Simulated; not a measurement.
Input file for the program:

Input:
```yaml
crystal:
  lattice:
    - [0.0, 1.759173757, 1.759173757]
    - [1.759173757, 0.0, 1.759173757]
    - [1.759173757, 1.759173757, 0.0]
  atoms:
    - { symbol: Cu, position: [0.0, 0.0, 0.0] }
kpoints:
  mp_grid: { grid: [20, 20, 20] }
  band_path:
    path:
      - [[0.0, 0.0, 0.0], [0.5, 0.0, 0.5], [0.625, 0.25, 0.625]]  # Γ-X-U
      - [[0.375, 0.375, 0.75], [0.0, 0.0, 0.0], [0.5, 0.5, 0.5], [0.5, 0.25, 0.75], [0.5, 0.0, 0.5]]  # K-Γ-L-W-X
    npoints: 18
basis: { xc_grid: 2 }
hamiltonian:
  xc: lda
  pseudopotentials: { kind: paw }
scf:
  n_extra_bands: 8
  convergence: { dr2_threshold: 0.0000000001 }
  occupations: { method: gaussian, width: 0.1 }
checkpoint: { write: metal.run }
output:
  forces: true
  stress: true
  eigenvalues: true
  cutoff_correction: 700 eV
  dos:
    e_range: [-15.0, 12.0]
    de: 0.05
    nscf_kmesh: { grid: [30, 30, 30] }
    projected: { site_lists: { cell: [Cu] } }
```

Output (shortened):

```
Pseudopotential: Cu, paw, valence charge 19
Functional definition: SPW92
Crystal: 1 atoms, lattice volume = 10.888 Å³
Basis set: ecut = 420 eV, 181 PW (Γ), exchange–correlation on 36×36×36 points (8 copies of the dense FFT grid, shifted against one another)
Bands: 18, of which v1, the nominal top of the filled ones, is band 10 counted from 1 (9 counted from 0)
Symmetry: 48 space group operations
Space group: Fm-3m (ITA 225), of the structure as read, at distance tolerance 2.2e-5 Å
k-points: 256 of 8000
SCF iter   1: F=—  HF=-6555.729412 eV  |F-HF|=—  |Δ(HF+E_count)|=         —  Δρ=2.24e-2  dr2=2.36e-2  ethr=1.77e-3  ⟨swp⟩=5.1  Hψ=22992  notcnv=0  defer=26
preconditioner: auto → none
SCF iter   2: F=—  HF=-6555.722671 eV  |F-HF|=—  |Δ(HF+E_count)|=   6.74e-3  Δρ=1.89e-3  dr2=2.98e-4  ethr=1.24e-4  ⟨swp⟩=2.9  Hψ=9109  notcnv=0  defer=702
SCF iter   3: F=—  HF=-6555.722618 eV  |F-HF|=—  |Δ(HF+E_count)|=   5.37e-5  Δρ=1.42e-3  dr2=5.85e-5  ethr=1.57e-6  ⟨swp⟩=2.2  Hψ=5199  notcnv=0  defer=702
SCF iter   4: F=—  HF=-6555.722644 eV  |F-HF|=—  |Δ(HF+E_count)|=   2.63e-5  Δρ=2.87e-5  dr2=2.16e-8  ethr=3.08e-7  ⟨swp⟩=1.0  Hψ=3774  notcnv=0  defer=702
SCF iter   5: F=—  HF=-6555.722645 eV  |F-HF|=—  |Δ(HF+E_count)|=   3.70e-7  Δρ=3.82e-6  dr2=3.03e-10  ethr=1.14e-10  ⟨swp⟩=2.0  Hψ=6212  notcnv=0  defer=702
SCF iter   6: F=-6555.722645 eV  HF=-6555.722645 eV  |F-HF|=5.46e-12  |Δ(HF+E_count)|=  2.26e-10  Δρ=2.84e-7  dr2=2.20e-12  ethr=1.00e-12  ⟨swp⟩=7.8  Hψ=18541  notcnv=0
SCF 1 converged in 6 iterations: F = -6555.722645 eV  dr2 = 2.20e-12
NSCF: frozen V_eff on 110 k-points
NSCF: frozen V_eff on 752 k-points
SCF converged after 6 iterations
Free energy (F): -6555.722645 eV
Harris-Foulkes:  -6555.722645 eV  (|F-HF|=5.46e-12)
Internal energy: -6555.721349 eV  (E = F + TS)
E sigma→0 (E₀):  -6555.721997 eV
Entropy (-TS):   -0.001295 eV (-1.295 meV/atom)
Estimated correction to a cutoff of 700 eV: -0.002197 eV
Fermi energy:    18.132329 eV
--- Per-component energies (eV) ---
  E_band       = -333.772394
  E_kinetic    = 301.593563
  E_local      = -3901.960562  (includes V_loc(G=0)·N_el)
  E_nonlocal   = 393.376451
  E_hartree    = 1720.070269
  E_xc         = -89.916947
  E_vxc        = -116.629372  (∫ρ·V_xc dr)
  E_paw        = -1592.323514  (= ΣΔE_a)
  E_vpaw       = -450.293196  (= ΣTr[D̂ρ^β])
  E_aug_tail   = 0.000270  (compensation charges beyond the density's cutoff)
  E_ewald      = -3387.010540
  E_core_change = 0.449660  (= ΣΔE_core)
  E_smearing   = -0.001295  (= −TS)
  E_closure    = 0.000000  (closes the sum)
  Σ components = -6555.722645   (vs F -6555.722645, Δ=0.00e0)
  [band-id]    e_kinetic+e_local+e_nonlocal+2·e_hartree+e_vxc+e_vpaw+e_augmentation_tail = -333.772308   (vs E_band -333.772394, Δ=8.63e-5)
--- Forces (eV/Å), atoms counted from 1 ---
  atom   1  Cu     0.00000000     0.00000000     0.00000000
  max |Σ_I F_I| component: 0.0 eV/Å
--- Stress (GPa, compression-positive) ---
       -0.000196       0.000000       0.000000
        0.000000      -0.000196       0.000000
        0.000000       0.000000      -0.000196
  P = ⅓ Tr σ = -0.0002 GPa (-0.002 kbar)
--- Band table (eV; the first three rows and the last of 256) ---
  k-point 0: bands = ["-93.7992", "-51.5301", "-51.5301", "-51.5301", "8.0902", "14.8455", "14.8455", "14.8455", "15.8088", "15.8088", "41.5159", "44.4519", "44.4519", "44.4519", "47.0913", "47.0913", "47.0913", "51.0636"]
  k-point 1: bands = ["-93.7987", "-51.5339", "-51.5307", "-51.5307", "8.1871", "14.8229", "14.8657", "14.8657", "15.8005", "15.8005", "41.0609", "43.1580", "44.1465", "44.1465", "47.5246", "47.5246", "48.3023", "51.5435"]
  k-point 2: bands = ["-93.7972", "-51.5448", "-51.5323", "-51.5323", "8.4751", "14.7599", "14.9196", "14.9196", "15.7819", "15.7819", "39.0910", "42.3912", "43.5485", "43.5485", "48.4804", "48.4804", "48.9343", "53.1538"]
  k-point 255: bands = ["-93.7712", "-51.6310", "-51.6310", "-51.5887", "13.5693", "14.2563", "14.2563", "15.7553", "16.6242", "24.6371", "24.6371", "26.9198", "27.5499", "47.5336", "47.5336", "48.9065", "53.9865", "67.0534"]
```

Cost: around 12 core-seconds (rough) on shared cores.

The cell was relaxed with LDA under the symmetry of its start. The run is not spin-polarised.

Potentials: the later of the program's two PAW sets.

The program is a plane-wave DFT code.
